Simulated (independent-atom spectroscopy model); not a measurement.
**Angle-resolved photoemission from 0.73 nm SnO₂ on SiO₂**

Model calculation of the angle-resolved photoelectron peak ratio of a uniform film on a substrate, with effective attenuation lengths from TPP-2M inelastic mean free paths (nominal band gaps) corrected for elastic scattering by the single-scattering albedo, Dirac-Hartree-Slater cross sections, magic-angle geometry in the dipole approximation. Angles are from the surface normal. Film SnO₂ (6.93 g/cm³) on SiO₂ (2.2 g/cm³), photon energy 1253.6 eV, peaks Sn 3d5/2 (film) and Si 2s (substrate).

Attenuation lengths: 1.18 nm for the film peak in the film, 1.59 nm for the substrate peak in the film and 2.93 nm in the substrate.

The ratio is R = R∞·[1 − exp(−d/(L_f cos θ))]/exp(−d/(L_s cos θ)), with L_f and L_s the first two lengths and R∞ = 8.441 the ratio of the bulk signals, which holds the third.

```
emission angle (°)  film/substrate ratio
                 0                  6.16
                10                  6.28
                20                  6.64
                30                  7.32
                40                  8.52
                45                  9.42
                50                  10.7
                55                  12.4
```
